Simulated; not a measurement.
Nb₂O₅ in space group C2/c (No. 15; Nb on 8f, O on 8f, O on 4e, O on 8f) at seven volumes, DFT-PBEsol with PAW potentials, shape and atoms relaxed at each. One row is withheld.

```tsv
V (Å³/atom)	P (GPa)	gap on the k-mesh (eV)
10.922	10.96	2.83
11.283	?	?
11.643	3.32	2.71
12.003	0.00	2.62
12.363	-3.03	2.53
12.723	-5.74	2.45
13.083	-8.11	2.40
```

Task: Fit the shown pressures and predict the withheld one.

Result: Third-order Birch–Murnaghan: P = (3/2)B₀(x^(7/2) − x^(5/2))[1 + (3/4)(B′ − 4)(x − 1)] with x = (V₀/V)^(2/3). Least squares on the six rows gives V₀ = 12.002 Å³/atom, B₀ = 104.8 GPa, B′ = 2.34. At V = 11.283, x = 1.0420 and P = 6.94 GPa. The run itself gave 6.99 GPa.

Task: Do the same for the gap.

Result: A parabola in y = ln(V/V₀) gives E_g = 2.62 + (-2.5)y + (-2)y² eV; at y = -0.0618 that is 2.77 eV. The run gave 2.78 eV.

The workflow started from a Materials Project entry (that database holds measured and hypothetical structures alike); the Crystallography Open Database files this formula in space group No. 15, but the cells were not matched. Its standing as an ambient phase is unchecked. Symmetry was held in the PBEsol relaxation; its stability against distortions is not shown here. No spin polarisation was allowed. Scalar-relativistic: spin–orbit coupling is off unless named, which matters more the heavier the elements.

Potentials: the earlier of the program's two PAW sets. The files were generated under PBE; for other functionals the program regenerates the frozen cores, and for LDA and PBEsol the local potential too.
